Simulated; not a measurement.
# CdSn2O3 and its competing phases

These are results of an electronic-structure code, DFT PBE, scalar-relativistic, plane waves, PAW, not measurements. Settings: cutoff 420 eV, Γ-centred meshes spaced at most about 0.3 Å⁻¹, and about 0.25 Å⁻¹ or finer for metals (2π included), Gaussian smearing. No spin polarisation.

Formation energies are uncorrected and refer to the elements' standard structures at the same level (O₂ as a molecule). The references include grey tin.

All energies are static (0 K, no zero-point motion). No dispersion correction is applied, so the spacing and binding between layers, chains or molecules are poorly described (SnO P4/nmm).

The competitors are the elements and 11 reference phases of this chemical system (from databases or known types, among them Cd2SnO4, CdO, CdO2, CdSn, CdSn3, CdSnO3, Sn2O, Sn3O), relaxed at the same level; other known phases may be missing.

The candidate was reached from: ordered mixture on the cation sites of nickel arsenide.

```cif
data_structure
_symmetry_space_group_name_H-M 'P 1'
_symmetry_Int_Tables_number 1
_cell_length_a 5.9657
_cell_length_b 5.9657
_cell_length_c 6.1986
_cell_angle_alpha 90.000
_cell_angle_beta 90.000
_cell_angle_gamma 120.000
_cell_volume 191.05
loop_
_atom_site_label
_atom_site_type_symbol
_atom_site_fract_x
_atom_site_fract_y
_atom_site_fract_z
_atom_site_occupancy
Cd1 Cd 0.00000 0.00000 0.50000 1
Cd2 Cd 0.00000 0.00000 0.00000 1
Sn1 Sn 0.66667 0.33333 0.50000 1
Sn2 Sn 0.33333 0.66667 0.50000 1
Sn3 Sn 0.66667 0.33333 0.00000 1
Sn4 Sn 0.33333 0.66667 0.00000 1
O1 O 0.00000 0.31653 0.75000 1
O2 O 0.68348 0.68348 0.75000 1
O3 O 0.31653 0.00000 0.75000 1
O4 O 0.31653 0.31653 0.25000 1
O5 O 0.00000 0.68348 0.25000 1
O6 O 0.68348 0.00000 0.25000 1
```

The lowest competing mixture at this composition:

```json
{"phase": "Cd", "space group": "-", "source": "element", "share of atoms": "0.1667", "ΔE_f (eV/atom)": "-0.0060"}
{"phase": "SnO2", "space group": "P4_2/mnm (No. 136)", "source": "Materials Project", "share of atoms": "0.5000", "ΔE_f (eV/atom)": "-1.612"}
{"phase": "SnO", "space group": "P4/nmm (No. 129)", "source": "COD", "share of atoms": "0.3333", "ΔE_f (eV/atom)": "-1.261"}
```

The lowest database cell of Cd (-0.0060) lies slightly below the reference, hence the non-zero entry.

**Question.** What are the hull's energy here, the candidate's formation energy and its margin?

**Answer.** The hull lies at -1.227 eV/atom, the weighted sum of the last column. The candidate has -0.748 eV/atom, which is 0.48 eV/atom above it. The candidate matches no cell in the subsets of the Crystallography Open Database and the Materials Project at hand. The margin is far too high for a likely synthesis.
